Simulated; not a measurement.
Problem. CaGaN in space group P4/nmm (No. 129; Ga on 2c, Ca on 2c, N on 2c) is relaxed with the unnamed program at the PBE level (PAW). What lattice parameters of the conventional cell result?

Solution. a = 3.590 Å, c = 7.564 Å.

Problem. Give the free coordinates with the occupied sites.

Solution. In one choice of origin and axes:

| atom | site | symmetry | x | y | z |
|---|---|---|---|---|---|
| Ga | 2c | 4mm | 0.0000 | 0.5000 | 0.0833 |
| Ca | 2c | 4mm | 0.5000 | 0.0000 | 0.3515 |
| N | 2c | 4mm | 0.0000 | 0.5000 | 0.3295 |

Problem. Is it a metal or does it have a gap at this level?

Solution. No gap at this level.

The workflow started from an entry of the Crystallography Open Database (COD). Its standing as an ambient phase is unchecked. Symmetry was held in the PBE relaxation; whether a distortion lowers the energy is not shown. Scalar-relativistic: spin–orbit coupling is off unless named, which matters more the heavier the elements.

Potentials: the later of the program's two PAW sets.
